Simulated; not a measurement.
# Two states of MnAs

```
Mn As
1.0
     3.68925    6.38997    0.00000
    -1.84462    3.19498    0.00000
     0.00000    0.00000    5.13033
Mn As
4 4
Direct
  0.00000 0.00000 0.00000
  0.50000 0.00000 0.00000
  0.00000 0.00000 0.50000
  0.50000 0.00000 0.50000
  0.16667 0.33333 0.25000
  0.66667 0.33333 0.25000
  0.33333 0.66667 0.75000
  0.83333 0.66667 0.75000
```

Method: PBE; PAW, plane waves to 420 eV, 3×6×4 Γ-centred mesh, cold occupations (width 0.0107 eV), atoms fixed.

State A: Mn1 up, Mn2 up, Mn3 up, Mn4 up (collinear spin). State B: Mn1 up, Mn2 down, Mn3 up, Mn4 down (collinear spin).

Task: Which state is lower, and how do they differ?

Result: State A is lower by 15.6 meV an atom at zero smearing.

```tsv
state	free energy (meV/atom)	largest moment in a small sphere (μB)	net moment (μB/cell)	gap on mesh (eV)	pressure (GPa)	largest force (eV/Å)
A	0.0	2.53	10.24	metal	4.5	0.00
B	15.7	2.35	0.00	metal	2.9	0.02
```

Origin: a known structure type with other elements, at an estimated volume, so it need not be a known compound. Caveats: the k mesh is coarse if the cell is a metal.

Cost: of two timed runs behind this (inputs of 8 atoms), the shorter took 2 min of wall time and the longer 2.5 min, on one thread (processor not recorded). Launch command: `dft run input.yaml --threads 1 --pin off --max-ram 2560MiB --backend cpu --events-out ev --progress --plain --runs-dir out`. The program was a development build.
